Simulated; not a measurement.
Input file for the program:

Input:
```yaml
crystal:
  lattice:
    - [6.1829203754, 0.0, 0.0]
    - [0.0, 3.6692549996, 0.0]
    - [0.0, 0.0, 7.012525689]
  atoms:
    - { symbol: Ta, position: [0.5160991045, 0.25, 0.8230561516] }
    - { symbol: Ta, position: [0.4839008955, 0.75, 0.1769438484] }
    - { symbol: Ta, position: [0.9839008955, 0.75, 0.3230561516] }
    - { symbol: Ta, position: [0.0160991045, 0.25, 0.6769438484] }
    - { symbol: Si, position: [0.7831199847, 0.25, 0.1141876815] }
    - { symbol: Si, position: [0.2168800153, 0.75, 0.8858123185] }
    - { symbol: Si, position: [0.7168800153, 0.75, 0.6141876815] }
    - { symbol: Si, position: [0.2831199847, 0.25, 0.3858123185] }
    - { symbol: Ni, position: [0.6566686434, 0.25, 0.429288065] }
    - { symbol: Ni, position: [0.3433313566, 0.75, 0.570711935] }
    - { symbol: Ni, position: [0.8433313566, 0.75, 0.929288065] }
    - { symbol: Ni, position: [0.1566686434, 0.25, 0.070711935] }
kpoints:
  mp_grid: { grid: [7, 11, 6] }
  band_path:
    path:
      - [[0.0, 0.0, 0.0], [0.5, 0.0, 0.0], [0.5, 0.5, 0.0], [0.0, 0.5, 0.0], [0.0, 0.0, 0.0], [0.0, 0.0, 0.5], [0.5, 0.0, 0.5], [0.5, 0.5, 0.5], [0.0, 0.5, 0.5], [0.0, 0.0, 0.5]]  # Γ-X-S-Y-Γ-Z-U-R-T-Z
      - [[0.5, 0.0, 0.0], [0.5, 0.0, 0.5]]  # X-U
      - [[0.0, 0.5, 0.0], [0.0, 0.5, 0.5]]  # Y-T
      - [[0.5, 0.5, 0.0], [0.5, 0.5, 0.5]]  # S-R
    npoints: 9
hamiltonian:
  xc: r2scan
  pseudopotentials: { paw: { folder: ./paw }, kind: paw }
scf:
  n_extra_bands: 24
  convergence: { dr2_threshold: 0.0000000001 }
  occupations: { method: gaussian, width: 0.05 }
checkpoint: { write: metal.run }
output:
  forces: true
  stress: true
  eigenvalues: true
  cutoff_correction: 700 eV
  dos:
    e_range: [-15.0, 12.0]
    de: 0.05
    nscf_kmesh: { grid: [10, 17, 9] }
    projected: { site_lists: { cell: [Ni, Si, Ta] } }
```

Output (shortened):

```
Pseudopotential: Ta, paw, valence charge 13
Pseudopotential: Si, paw, valence charge 4
Pseudopotential: Ni, paw, valence charge 18
Functional definition: r2SCAN
Crystal: 12 atoms, lattice volume = 159.091 Å³
Basis set: ecut = 500 eV, 4051 PW (Γ), exchange–correlation on 192×108×216 points (64 copies of the dense FFT grid, shifted against one another)
Bands: 94, of which v1, the nominal top of the filled ones, is band 70 counted from 1 (69 counted from 0)
Symmetry: 8 space group operations
Space group: Pnma (ITA 62), of the structure as read, at distance tolerance 5.4e-5 Å
k-points: 96 of 462
iter 1 solved again at ethr=2.00e-3 eV; its pass at ethr=3.10e-3 eV (dr2=2.81e0 eV) is discarded
SCF iter   1: F=—  HF=-65726.479279 eV  |F-HF|=—  |Δ(HF+E_count)|=         —  Δρ=4.52e-2  dr2=2.82e0  dr2_τ=4.03e-1  ethr=2.00e-3  ⟨swp⟩=1.5  Hψ=45822  notcnv=0
preconditioner: auto → Kerker (q_TF=auto, 2.671 Å⁻¹)
SCF iter   2: F=—  HF=-65726.812991 eV  |F-HF|=—  |Δ(HF+E_count)|=   3.34e-1  Δρ=3.79e-2  dr2=2.28e0  dr2_τ=3.35e-2  ethr=2.00e-3  ⟨swp⟩=2.0  Hψ=13418  notcnv=0
SCF iter   3: F=—  HF=-65727.003790 eV  |F-HF|=—  |Δ(HF+E_count)|=   1.91e-1  Δρ=5.66e-2  dr2=3.34e0  dr2_τ=8.50e-2  ethr=1.63e-3  ⟨swp⟩=2.7  Hψ=13806  notcnv=0  defer=1573
SCF iter   4: F=—  HF=-65726.688701 eV  |F-HF|=—  |Δ(HF+E_count)|=   3.15e-1  Δρ=1.07e-2  dr2=1.54e-1  dr2_τ=3.10e-3  ethr=1.63e-3  ⟨swp⟩=2.0  Hψ=11029  notcnv=0  defer=1573
SCF iter   5: F=—  HF=-65726.665605 eV  |F-HF|=—  |Δ(HF+E_count)|=   2.31e-2  Δρ=3.49e-3  dr2=1.80e-2  dr2_τ=3.98e-4  ethr=1.10e-4  ⟨swp⟩=2.1  Hψ=12334  notcnv=0  defer=1578
SCF iter   6: F=—  HF=-65726.670230 eV  |F-HF|=—  |Δ(HF+E_count)|=   4.62e-3  Δρ=6.36e-3  dr2=4.86e-2  dr2_τ=2.11e-4  ethr=1.29e-5  ⟨swp⟩=2.0  Hψ=9739  notcnv=0  defer=1578  recentre
SCF iter   7: F=—  HF=-65726.666170 eV  |F-HF|=—  |Δ(HF+E_count)|=   4.06e-3  Δρ=1.87e-4  dr2=1.17e-4  dr2_τ=3.19e-6  ethr=1.29e-5  ⟨swp⟩=2.0  Hψ=10992  notcnv=0  defer=1578
SCF iter   8: F=—  HF=-65726.666177 eV  |F-HF|=—  |Δ(HF+E_count)|=   6.82e-6  Δρ=1.24e-4  dr2=3.66e-5  dr2_τ=2.68e-7  ethr=8.34e-8  ⟨swp⟩=2.0  Hψ=11085  notcnv=0  defer=1578
SCF iter  13: F=-65726.666287 eV  HF=-65726.666287 eV  |F-HF|=4.37e-11  |Δ(HF+E_count)|=    0.00e0  Δρ=7.45e-8  dr2=8.73e-12  dr2_τ=1.50e-13  ethr=1.00e-12  ⟨swp⟩=10.1  Hψ=43870  notcnv=0
SCF 1 converged in 13 iterations: F = -65726.666287 eV  dr2 = 8.73e-12
NSCF: frozen V_eff on 112 k-points
NSCF: frozen V_eff on 270 k-points
SCF converged after 13 iterations
Free energy (F): -65726.666287 eV
Harris-Foulkes:  -65726.666287 eV  (|F-HF|=4.37e-11)
Internal energy: -65726.657863 eV  (E = F + TS)
E sigma→0 (E₀):  -65726.662075 eV
Entropy (-TS):   -0.008424 eV (-0.702 meV/atom)
Estimated correction to a cutoff of 700 eV: -0.020006 eV
Fermi energy:    17.472937 eV
--- Per-component energies (eV) ---
  E_band       = -1705.249822
  E_kinetic    = 3123.482636
  E_local      = -16771.863744  (includes V_loc(G=0)·N_el)
  E_nonlocal   = -417.788937
  E_hartree    = 8552.281681
  E_xc         = -1882.003141
  E_vxc        = -1907.136814  (∫ρ·V_xc dr)
  E_paw        = -42081.615031  (= ΣΔE_a)
  E_vpaw       = -2941.653674  (= ΣTr[D̂ρ^β])
  E_aug_tail   = 0.002243  (compensation charges beyond the density's cutoff)
  E_vtau       = 105.144841  (kinetic-family band-sum trace: ∫τ·v_τ [+ j·A + Jᵃ·Aᵃ] dr)
  E_ewald      = -16244.621418
  E_core_change = -4.532153  (= ΣΔE_core)
  E_smearing   = -0.008424  (= −TS)
  E_closure    =  0.000000  (closes the sum)
  Σ components = -65726.666287   (vs F -65726.666287, Δ=0.00e0)
  [band-id]    e_kinetic+e_local+e_nonlocal+2·e_hartree+e_vxc+e_vpaw+e_augmentation_tail+e_vtau = -1705.250086   (vs E_band -1705.249822, Δ=-2.64e-4)
--- Forces (eV/Å), atoms counted from 1 ---
  atom   1  Ta     0.00117580     0.00000000     0.00051171
  atom   2  Ta    -0.00117580     0.00000000    -0.00051171
  atom   3  Ta    -0.00117580     0.00000000     0.00051171
  atom   4  Ta     0.00117580     0.00000000    -0.00051171
  atom   5  Si    -0.00065471     0.00000000    -0.00102879
  atom   6  Si     0.00065471     0.00000000     0.00102879
  atom   7  Si     0.00065471     0.00000000    -0.00102879
  atom   8  Si    -0.00065471     0.00000000     0.00102879
  atom   9  Ni     0.00087666     0.00000000    -0.00019489
  atom  10  Ni    -0.00087666     0.00000000     0.00019489
  atom  11  Ni    -0.00087666     0.00000000    -0.00019489
  atom  12  Ni     0.00087666     0.00000000     0.00019489
  max |Σ_I F_I| component: 1.54e-17 eV/Å
--- Stress (GPa, compression-positive) ---
       -0.002823       0.000000       0.000000
        0.000000      -0.009513       0.000000
        0.000000       0.000000      -0.001023
  P = ⅓ Tr σ = -0.0045 GPa (-0.045 kbar)
--- Band table (eV; the first three rows and the last of 96) ---
  k-point 0: bands = ["-89.8215", "-89.8214", "-89.8197", "-89.8197", "-52.3773", "-52.3672", "-52.3570", "-52.3464", "-48.8114", "-48.8114", "-48.8110", "-48.8108", "-48.7005", "-48.7004", "-48.6902", "-48.6902", "-48.6682", "-48.6680", "-48.6549", …
  k-point 1: bands = ["-89.8215", "-89.8214", "-89.8197", "-89.8197", "-52.3769", "-52.3685", "-52.3557", "-52.3468", "-48.8114", "-48.8114", "-48.8110", "-48.8109", "-48.7005", "-48.7004", "-48.6902", "-48.6902", "-48.6682", "-48.6680", "-48.6549", …
  k-point 2: bands = ["-89.8214", "-89.8214", "-89.8197", "-89.8197", "-52.3756", "-52.3710", "-52.3530", "-52.3482", "-48.8114", "-48.8114", "-48.8109", "-48.8109", "-48.7005", "-48.7004", "-48.6902", "-48.6902", "-48.6681", "-48.6680", "-48.6549", …
  k-point 95: bands = ["-89.8207", "-89.8207", "-89.8204", "-89.8204", "-52.3620", "-52.3620", "-52.3582", "-52.3582", "-48.8113", "-48.8113", "-48.8112", "-48.8112", "-48.6983", "-48.6983", "-48.6969", "-48.6969", "-48.6611", "-48.6611", "-48.6592", …
```

Cost: about 13 core-minutes (a rough figure) on shared cores.

The workflow started from a Materials Project entry (that database holds measured and hypothetical structures alike); the Crystallography Open Database copy checked does not list it. Its standing as an ambient phase is unchecked. Symmetry was held in the r²SCAN relaxation; whether a distortion lowers the energy is not shown. No spin polarisation was allowed. Spin–orbit coupling is left out wherever it is not named.

Potentials: the earlier of the program's two PAW sets. The files were generated under PBE; for other functionals the program regenerates the frozen cores, and for LDA and PBEsol the local potential too.

The program is a plane-wave DFT code.
